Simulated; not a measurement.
Crystals of one structure type (rock salt) and one family of elements, relaxed and computed with plane-wave PAW PBEsol.

```json
[
 {"crystal": "CaO", "V (Å³/atom)": "13.54", "B₀ by P(V) fit (GPa)": "115"},
 {"crystal": "MgSe", "V (Å³/atom)": "20.23", "B₀ by P(V) fit (GPa)": "64.7"},
 {"crystal": "CaS", "V (Å³/atom)": "22.34", "B₀ by P(V) fit (GPa)": "61.6"},
 {"crystal": "MgTe", "V (Å³/atom)": "25.75", "B₀ by P(V) fit (GPa)": "49.9"},
 {"crystal": "BaS", "V (Å³/atom)": "31.73", "B₀ by P(V) fit (GPa)": "46.5"},
 {"crystal": "SrTe", "V (Å³/atom)": "36.05", "B₀ by P(V) fit (GPa)": "?"},
 {"crystal": "BaTe", "V (Å³/atom)": "41.81", "B₀ by P(V) fit (GPa)": "32.1"}
]
```

Task: Fit a straight line to ln B₀ against ln V and predict the withheld value.

Result: Least squares on the 6 shown rows: ln B₀ = -1.08 × ln V + (7.491), with a scatter of 6 %. For SrTe this gives 37.3. The run itself gave 35.7, within the scatter.

Standing as an ambient phase not checked: MgTe, rock salt. All cells were relaxed under the symmetry of their starts (and spin orders); stability against distortions was not tested throughout. Spin–orbit coupling is left out wherever it is not named.

Potentials: the later of the program's two PAW sets.
